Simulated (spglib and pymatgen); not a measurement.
```
CELL_PARAMETERS angstrom
      1.90359     1.09904    15.58538
     -1.90359     1.09904    15.58538
      0.00000    -2.19808    15.58538
ATOMIC_POSITIONS crystal
  Zn 0.60000 0.60000 0.60000
  Zn 0.86663 0.86663 0.86663
  Zn 0.46660 0.46660 0.46660
  Zn 0.99997 0.99997 0.99997
  Zn 0.73333 0.73333 0.73333
  S  0.04997 0.04997 0.04997
  S  0.78323 0.78323 0.78323
  S  0.64990 0.64990 0.64990
  S  0.51660 0.51660 0.51660
  S  0.91663 0.91663 0.91663
```

Q: Compute the reciprocal basis b1, b2, b3 (a_i·b_j = 2π δ_ij).

A: rows in 1/Å:
```
 1.6504   0.9528   0.1344
-1.6504   0.9528   0.1344
 0.0000  -1.9057   0.1344
```

Zone volume 1.268 Å⁻³.

Q: Reduce the Γ-centred 8×8×8 Monkhorst–Pack mesh by symmetry and time reversal: how many points are left?

A: 65 of 512.

Q: Which high-symmetry points and path would a band plot use?

A: Several could match; the one computed here: the path of Hinuma et al. (seekpath, lattice type hR1): Γ–T, T–H_2, H_0–L, L–Γ, Γ–S_0, S_2–F, F–Γ.

```csv
point,k1,k2,k3
Γ,0.0000,0.0000,0.0000
T,0.5000,0.5000,0.5000
H_2,0.8300,0.1700,0.5000
H_0,0.5000,-0.1700,0.1700
L,0.5000,0.0000,0.0000
S_0,0.3350,-0.3350,0.0000
S_2,0.6650,0.0000,0.3350
F,0.5000,0.0000,0.5000
```

Structure: Materials Project mp-554405, relaxed with DFT. (spglib and pymatgen; tolerance 0.01 Å.)
